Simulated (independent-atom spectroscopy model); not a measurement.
**Angle-resolved photoemission from 1.1 nm Pt on Si**

Model calculation of the angle-resolved photoelectron peak ratio of a uniform film on a substrate, with effective attenuation lengths from TPP-2M inelastic mean free paths (nominal band gaps) corrected for elastic scattering by the single-scattering albedo, Dirac-Hartree-Slater cross sections, magic-angle geometry in the dipole approximation. Angles are from the surface normal. Film Pt (19.24 g/cm³) on Si (2.33 g/cm³), photon energy 1253.6 eV, peaks Pt 4d5/2 (film) and Si 2s (substrate).

Attenuation lengths: 0.909 nm for the film peak in the film, 1.02 nm for the substrate peak in the film and 2.33 nm in the substrate.

The ratio is R = R∞·[1 − exp(−d/(L_f cos θ))]/exp(−d/(L_s cos θ)), with L_f and L_s the first two lengths and R∞ = 4.992 the ratio of the bulk signals, which holds the third.

```tsv
emission angle (°)	film/substrate ratio
0	10.3
10	10.5
20	11.3
30	13.0
40	16.1
45	18.7
50	22.5
55	28.5
```
